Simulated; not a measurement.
# How far is this Cd3Se2 from the hull?

These are results of an electronic-structure code, DFT PBE, scalar-relativistic, plane waves, PAW, not measurements. All cells share a 420 eV cutoff and Γ-centred k meshes spaced about 0.3 Å⁻¹ or finer (0.25 for metals, 2π included). No spin polarisation.

Energies over the elements count from the elements' standard structures at the same level, with no fitted energy shifts.

These are static total energies at zero pressure. The reference form of Se is held partly by dispersion forces, which this level lacks.

The competitors are the elements and 2 reference phases of this chemical system (from databases or known types: CdSe, CdSe2), relaxed at the same level; other known phases may be missing.

The candidate was reached from: Ti3C2 type (P6_3/mmc).

Space group P6_3/mmc (No. 194). a = 4.079 Å, b = 4.079 Å, c = 18.433 Å, α = 90.00°, β = 90.00°, γ = 120.00°
| atom | site | symmetry | x | y | z |
| --- | --- | --- | --- | --- | --- |
| Cd | 4f | 3m. | 0.3333 | 0.6667 | 0.8235 |
| Cd | 2a | -3m. | 0.0000 | 0.0000 | 0.0000 |
| Se | 4f | 3m. | 0.6667 | 0.3333 | 0.9102 |

The lowest competing mixture at this composition:

```tsv
phase	space group	source	share of atoms	ΔE_f (eV/atom)
Cd	-	element	0.2000	-0.0060
CdSe	F-43m (No. 216)	Materials Project	0.8000	-0.633
```

The lowest database cell of Cd (-0.0060) lies slightly below the reference, hence the non-zero entry.

Question: What are the hull's energy here, the candidate's formation energy and its margin?

Answer: The hull lies at -0.508 eV/atom, the weighted sum of the last column. The candidate has -0.387 eV/atom, which is 121 meV/atom above it. The candidate matches no cell in the subsets of the Crystallography Open Database and the Materials Project at hand. It is metastable at best. Phonons aren't part of this comparison.
